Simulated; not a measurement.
The cell whose phonons are given is a generated cell of TiSi2: the first start was made by placing the elements on the sites of a structure type, and the end was not matched to a known phase here, so it may be hypothetical. Known forms of TiSi2 include space group No. 63, 70.

Phonons of a relaxed structure of TiSi2 by density-functional perturbation theory (low response-accuracy setting, no LO–TO term) at Γ and zone-boundary points with q components 0 or ½ of the primitive reciprocal vectors. All values below come from PBE (plane waves to 420 eV, PAW, scalar-relativistic). Γ-centred k-mesh 12×12×18, Fermi–Dirac smearing 0.05 eV. The values are rounded to 5 cm⁻¹; in metals and narrow-gap cells they move by 10 % and more with mesh and smearing.

```yaml
crystal:
  lattice:
    - [4.40177, 0.00000, 0.00000]
    - [0.00000, 4.40177, 0.00000]
    - [0.00000, 0.00000, 2.68423]
  atoms:
    - { symbol: Si, position: [0.50000, 0.00000, 0.00000] }
    - { symbol: Si, position: [0.00000, 0.50000, 0.00000] }
    - { symbol: Ti, position: [0.00000, 0.00000, 0.50000] }
```

Space group P4/mmm (No. 123).

Question: Is this structure dynamically stable at those wavevectors?

Answer: It is dynamically unstable: imaginary modes at X (½, 0, 0) (35i cm⁻¹).

Question: Give the phonon wavenumbers.

Answer: 
| q | wavenumbers (cm⁻¹; i marks imaginary) |
|---|---|
| Γ | 0 (×3), 110 (×2), 245, 275, 405 (×2) |
| X (½, 0, 0) | 35i, 90, 100, 110, 220, 255, 285, 350, 405 |
| M (½, ½, 0) | 75, 85, 180, 220 (×2), 285 (×2), 335, 340 |
| Z (0, 0, ½) | 115 (×2), 205, 220, 250 (×2), 355, 370 (×2) |

Question: The atoms are displaced along the most unstable mode at X (½, 0, 0) (largest move 0.15 Å) and cell and atoms are relaxed. What results?

Answer: The pattern moves Si by 1.00, Ti by 0.98 (largest amplitude of each element, relative to the largest of all) and lowers the symmetry to Pmma (No. 51) in a cell of 6 atoms. On relaxation it does not go back: it reaches Pmma (No. 51), 0.03 eV/atom below the parent; volume -1.3 %.

Space group Pmma (No. 51); a = 8.398 Å, b = 2.643 Å, c = 4.625 Å, α = β = γ = 90.00°

| atom | site | symmetry | x | y | z |
|---|---|---|---|---|---|
| Si | 2a | .2/m. | 0.0000 | 0.0000 | 0.0000 |
| Si | 2e | mm2 | 0.2500 | 0.0000 | 0.6809 |
| Ti | 2f | mm2 | 0.2500 | 0.5000 | 0.1936 |

No spin polarisation in the result.
